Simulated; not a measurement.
A starting guess for MnF2:

```yaml
crystal:
  lattice:
    - [4.87380, 0.00000, 0.00000]
    - [0.00000, 4.87380, 0.00000]
    - [0.00000, 0.00000, 3.31070]
  atoms:
    - { symbol: Mn, position: [0.00000, 0.00000, 0.00000], spin: 4.0 }
    - { symbol: Mn, position: [0.50000, 0.50000, 0.50000], spin: 4.0 }
    - { symbol: F, position: [0.30530, 0.30530, 0.00000] }
    - { symbol: F, position: [0.19470, 0.80530, 0.50000] }
    - { symbol: F, position: [0.69470, 0.69470, 0.00000] }
    - { symbol: F, position: [0.80530, 0.19470, 0.50000] }
```

Problem. What pressure does the unnamed program at the PBEsol level (PAW) find here?

Solution. -0.7 GPa.

Problem. Cell and atoms are relaxed under the start's symmetry. What changes?

Solution. The volume shrinks by 0.7 % and the energy changes by 0 meV/atom; space group P4_2/mnm. Structure at the end of this first relaxation, on a coarse k-mesh:
```yaml
crystal:
  lattice:
    - [4.86858, 0.00000, 0.00000]
    - [0.00000, 4.86858, 0.00000]
    - [0.00000, 0.00000, 3.29617]
  atoms:
    - { symbol: Mn, position: [0.00000, 0.00000, 0.00000] }
    - { symbol: Mn, position: [0.50000, 0.50000, 0.50000] }
    - { symbol: F, position: [0.30515, 0.30515, 0.00000] }
    - { symbol: F, position: [0.19485, 0.80515, 0.50000] }
    - { symbol: F, position: [0.69485, 0.69485, 0.00000] }
    - { symbol: F, position: [0.80515, 0.19485, 0.50000] }
```

The pressure and the relaxation are for ferromagnetic order, which isn't the ground state: with r²SCAN at the relaxed structure, antiferromagnetic order (the two Mn of the cell opposed) is lower in energy.

Potentials: the later of the program's two PAW sets.
